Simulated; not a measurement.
## How far is this Hf2NbF from the hull?

These are results of an electronic-structure code, DFT PBE, scalar-relativistic, plane waves, PAW, not measurements. Settings: cutoff 420 eV, Γ-centred meshes spaced at most about 0.3 Å⁻¹, and about 0.25 Å⁻¹ or finer for metals (2π included), Gaussian smearing. No spin polarisation.

Formation energies are uncorrected and refer to the elements' standard structures at the same level (F₂ as a molecule).

All energies are static (0 K, no zero-point motion). These runs have no spin–orbit coupling, which can matter for Hf. A magnetic state wasn't ruled out in cells without spin, among them Hf2NbF P4/mmm.

The competitors are the elements and 6 reference phases of this chemical system (from databases or known types, among them HfF4, HfNb), relaxed at the same level; some compounds that the Crystallography Open Database lists aren't among them, so the margin is a lower bound.

The candidate was reached from: LiNdS2 type (P4/mmm).

```xyz
4
Lattice="3.8546 0.0000 0.0000 0.0000 3.8546 0.0000 0.0000 0.0000 5.1928" Properties=species:S:1:pos:R:3 pbc="T T T"
Hf    0.0000    0.0000    2.5964
Hf    1.9273    1.9273    0.0000
Nb    0.0000    0.0000    0.0000
F     1.9273    1.9273    2.5964
```

Problem. Where does it stand against these competitors?

Solution. Not stable. Its formation energy is -0.099 eV/atom. The lowest competing mixture at this composition is this:

```
phase    space group             source  share of atoms  ΔE_f (eV/atom)
   Hf              -            element          0.4375         -0.0012
   Nb              -            element          0.2500           0.000
 HfF4  C2/c (No. 15)  Materials Project          0.3125          -3.710
```

The lowest database cell of Hf (-0.0012) lies slightly below the reference, hence the non-zero entry.

The mixture lies at -1.160 eV/atom, and the candidate lies at least 1.06 eV/atom above it. The candidate matches no cell in the subsets of the Crystallography Open Database and the Materials Project at hand. The margin is far too high for a likely synthesis.
